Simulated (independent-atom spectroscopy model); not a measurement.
Calculated for a thin film: kinematic factor at the mean atomic weight, Rutherford cross section in the laboratory frame with L'Ecuyer screening, area = atoms × cross section. Energy loss, isotope splitting and nuclear resonances are left out, resolution is ideal, and atoms about as light as the ion give no peak. Conditions: 2 MeV ⁷Li ions, scattering angle 170°.

Task: Which composition gives this spectrum?

```
energy (keV)  relative intensity
        1340               100.0
        1525                70.7
        1665                92.2
```

In this model the signal per atom, relative to the largest, is 0.241 for the peak at 1340, 0.511 for the peak at 1525, 1.00 for the peak at 1665.

A. Eu₂Ga₅Rh₃
B. Eu₂Ga₁₁Rh
C. Eu₂Ga₄Rh₃
D. Eu₂Ga₉Rh₃

Result: D. Assignments: 1340 Ga, 1525 Rh, 1665 Eu. Intensity over signal per atom gives Ga 100.0/0.241 ≈ 410, Rh 70.7/0.511 ≈ 140, Eu 92.2/1.00 ≈ 92, in the ratio 9 : 3 : 2.
